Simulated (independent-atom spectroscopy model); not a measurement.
Simulated for a thin foil from relativistic binary-encounter-Bethe cross sections with tabulated yields, Coster-Kronig feeding and branching; no absorption or detector response. Only a fixed set of main lines is modelled (Kα, Kβ; from Sc Lℓ, Lη, Lα, Lβ1-4,6,15, Lγ1-3; from Gd Mα and Mβ, which are rough), and Siegbahn partners within 80 eV are merged at their weighted mean. Lines under 0.5 % are left out. Conditions: 200 keV beam, spectrum up to 10 keV.

Q: Every element of the compound shows at least one peak. Which elements are present, and in what ratio?

| energy (keV) | relative intensity |
| --- | --- |
| 0.957 | 5.0 |
| 0.984 | 2.1 |
| 1.037 | 4.9 |
| 1.068 | 1.9 |
| 1.098 | 95.3 |
| 1.125 | 43.4 |
| 1.188 | 100.0 |
| 1.193 | 5.4 |
| 1.219 | 42.3 |
| 1.291 | 5.5 |
| 3.335 | 3.4 |
| 3.606 | 1.2 |
| 3.768 | 91.4 |
| 4.029 | 41.2 |
| 4.101 | 16.9 |
| 4.173 | 0.72 |
| 4.302 | 12.2 |
| 4.572 | 5.6 |
| 4.829 | 3.5 |
| 9.243 | 87.9 |
| 9.876 | 84.0 |

In this model the signal per atom, relative to the largest, is 0.953 for the peak at 1.098, 1.00 for the peak at 1.188, 0.914 for the peak at 3.768.

A: GaGeTe. Assignments: 0.957 Ga Lℓ, 0.984 Ga Lη, 1.037 Ge Lℓ, 1.068 Ge Lη, 1.098 Ga Lα1,2, 1.125 Ga Lβ1, 1.188 Ge Lα1,2, 1.193 Ga Lβ3,4, 1.219 Ge Lβ1, 1.291 Ge Lβ3,4, 3.335 Te Lℓ, 3.606 Te Lη, 3.768 Te Lα1,2, 4.029 Te Lβ1, 4.101 Te Lβ3,4, 4.173 Te Lβ6, 4.302 Te Lβ2,15, 4.572 Te Lγ1, 4.829 Te Lγ2,3, 9.243 Ga Kα1,2, 9.876 Ge Kα1,2. Intensity over signal per atom gives Ga 95.3/0.953 ≈ 100, Ge 100.0/1.00 ≈ 100, Te 91.4/0.914 ≈ 100, in the ratio 1 : 1 : 1.
